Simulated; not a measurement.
Te2Pt in space group P-3m1 (No. 164; Te on 2d, Pt on 1a), plane-wave PAW PBE+D3(BJ), all energies at zero smearing, with the estimated change up to a 700 eV cutoff added, with one set of potentials and settings (totals compare only within such a set). Cell of 3 atoms (2 Te, 1 Pt): -26485.743 eV.

```
element              reference phase  E (eV/atom)
-------  ---------------------------  -----------
Te       P3_221, 3 atoms in the cell   -6980.3969
Pt        Fm-3m, 1 atoms in the cell  -12523.7759
```

Formation energy per atom, worked out: (-26485.743 − 2×(-6980.3969) − 1×(-12523.7759))/3 = -0.391 eV/atom (-38 kJ per mol of atoms), at 0 K, without zero-point energy or fitted corrections.

Symmetry was held in the PBE+D3(BJ) relaxation. No spin polarisation was allowed. The references are the lowest solids computed at this level, not always the standard phases. Scalar-relativistic: spin–orbit coupling is off unless named, which matters more the heavier the elements.

Potentials: the later of the program's two PAW sets.
